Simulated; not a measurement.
Question: Name crystals whose computed values (DFT-PBEsol with PAW potentials) fall in these windows: highest Γ mode, no LO–TO term (cm⁻¹) 240 to 330; B₀ by P(V) fit (GPa) 190 to 250.

Answer: 

| crystal | highest Γ mode, no LO–TO term (cm⁻¹) | B₀ by P(V) fit (GPa) |
|---|---|---|
| TiNi3, P6_3/mmc (Ni on 6h, Ti on 2c) | 292 | 215 |
| WS, P-6m2 (W on 1a, S on 1d) | 317 | 236 |
| AlRh, CsCl type | 289 | 212 |
| AlRu, CsCl type | 321 | 219 |
Others may fit too.

Built on a structure type that need not be the filed one of that space group: TiNi3, P6_3/mmc (Ni on 6h, Ti on 2c). Typed or built starts, not in the databases checked: WS, P-6m2 (W on 1a, S on 1d). Standing as an ambient phase not checked: TiNi3, P6_3/mmc (Ni on 6h, Ti on 2c); AlRh, CsCl type. Began spin-polarised and lost the moments: TiNi3, P6_3/mmc (Ni on 6h, Ti on 2c); WS, P-6m2 (W on 1a, S on 1d). All cells were relaxed under the symmetry of their starts (and spin orders); stability against distortions was not tested throughout. Named crystals with no word on spin ran without spin polarisation. Spin–orbit coupling is left out wherever it is not named.

Potentials: the earlier of the program's two PAW sets. The files were generated under PBE; for other functionals the program regenerates the frozen cores, and for LDA and PBEsol the local potential too.
